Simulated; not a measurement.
## Decision note: What one resistivity implies

Surface loss at microwave frequencies, Drude damping in the near infrared and electronic heat conduction all follow from the resistivity and the plasma energy of a metal. The yardstick is fcc Ag. Frequency 100 GHz, photon energy 1.0 eV, T = 300 K, Lorenz number 2.44×10⁻⁸ WΩ/K². All rows are cubic metals, run without spin polarisation.

Where the numbers come from: resistivity, plasma energy, N(E_F): PBEsol, Boltzmann equation with harmonic phonons, 300 K, mean over directions.

Whether these are the forms stable at ambient conditions was not checked: LuPd (CsCl type); LuH2 (fluorite); LuPd3 (Cu3Au type). Spin–orbit coupling is left out unless named.

Model: R_s = √(πfμ₀ρ) = 6.283 mΩ × √(f ρ); ħγ = ħε₀ω_p²ρ = 0.1345 meV × (ħω_p)² ρ; quality = ω/γ; κ_e = L₀T/ρ = 732/ρ.

LuPd (CsCl type) has resistivity 8.3 μΩ·cm, plasma energy 6.9 eV, N(E_F) 0.54 states/eV/atom. That gives R_s = 6.283 × √(100 × 8.3) = 180 mΩ; ħγ = 0.1345 × 6.9² × 8.3 = 53.1 meV; Drude quality: 1000/53.1 = 19; κ_e = 732/8.3 = 88 W/(m·K).

fcc Ag, the reference, has resistivity 1.6 μΩ·cm, plasma energy 9.2 eV, N(E_F) 0.26 states/eV/atom. That gives R_s = 6.283 × √(100 × 1.6) = 79 mΩ; ħγ = 0.1345 × 9.2² × 1.6 = 18.2 meV; Drude quality: 1000/18.2 = 55; κ_e = 732/1.6 = 460 W/(m·K).

LuH2 (fluorite) has resistivity 12 μΩ·cm, plasma energy 5.1 eV, N(E_F) 0.19 states/eV/atom. By the same steps, surface resistance 220 mΩ, damping ħγ 42.0 meV, Drude quality 24, electronic κ 61 W/(m·K).

LuPd3 (Cu3Au type) has resistivity 11 μΩ·cm, plasma energy 4.8 eV, N(E_F) 0.64 states/eV/atom. By the same steps, surface resistance 210 mΩ, damping ħγ 34.1 meV, Drude quality 29, electronic κ 67 W/(m·K).

Ranking by Drude quality, highest first: fcc Ag (55 ± 10), LuPd3 (Cu3Au type) (29 ± 5.5) ≈ LuH2 (fluorite) (24 ± 4.5) ≈ LuPd (CsCl type) (19 ± 3.5). The ± follows from allowances picked for this note (resistivity 12 %, plasma energy 4 %, 12 % for the model), carried to first order and added in quadrature; ≈ joins neighbours closer than their two ± added in quadrature. On this figure 0 of 3 candidates do clearly better than the reference.

Wanted are high Drude quality and high plasma energy; no other row betters these on both counts: fcc Ag (55, 9.2). The reference is on the front.

Decision: fcc Ag comes first by Drude quality, and fcc Ag is on the front as well. This holds for the figure and assumptions above, and the caveats below decide whether it survives in a device.

Only phonon scattering is included, so films lose more. Interband absorption, often the larger optical loss, is outside the Drude quality. Resistivities move by up to 12 % from half the mesh. The rows are a sample of cubic metals; oxides, V to Ni (no spin in these runs) and Tl, Pb, Bi were not drawn. Limits of the draw: cubic metals without O, V to Ni, Tl, Pb or Bi. As a rule kept out of such tables: compounds with part-filled 4f shells (lutetium's is full), other open-shell compounds run without a Hubbard term, cells found unstable in the tests at hand, cells close to a higher symmetry, and runs set to a pressure or over 12 % in volume from the crystal's fullest run.
